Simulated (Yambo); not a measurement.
Yambo run on CdTe (wurtzite, space group P6_3mc, No. 186). The wavefunctions are norm-conserving PBE (stringent potentials; Quantum ESPRESSO, 120 Ry, without SOC) ones on a 3×3×2 mesh (44 occupied bands); a = b = 4.5827 Å, c = 7.5144 Å, α = β = 90.00°, γ = 120.00°.

Yambo input:

```
rim_cut
gw0
dyson
el_el_corr
HF_and_locXC
ppa
em1d
RandQpts= 1000000
RandGvec= 1 Ry
EXXRLvcs= 120 Ry
VXCRLvcs= 480 Ry
Chimod= "HARTREE"
% BndsRnXp
 17 | 406 |
%
NGsBlkXp= 7 Ry
% LongDrXp
 1.0 | 1.0 | 1.0 |
%
PPAPntXp= 27.2114 eV
% GbndRnge
 1 | 406 |
%
GTermKind= "BG"
DysSolver= "n"
ExtendOut
% QPkrange
 1 | 1 | 44 | 45 |
%
```

k points by index: 1 = Γ.

The o-*.qp file then holds:

```
#    K-point    Band    Eo [eV]    E [eV]    E-Eo [eV]    Vxc [eV]    Vnlxc [eV]    Sc|Eo [eV]    Sc|E [eV]    dSc/dw|Eo [eV]    Re(Z)    Im(Z)
#
    1    44    0.000000    -0.637382    -0.637382    -14.39603    -16.49980    1.303255    1.466382    -6.963283    0.796242    -0.001420
    1    45    0.798664    0.974475    0.175811    -12.04878    -8.122906    -3.708364    -3.750062    -6.449847    0.808387    -0.001372
```
(The two width columns are left out.) Convergence of these settings isn't established.

Geometry relaxed with PBEsol.

This is not the ordinary phase of the substance; no match was found in the copy of COD used, and its stability was not checked.
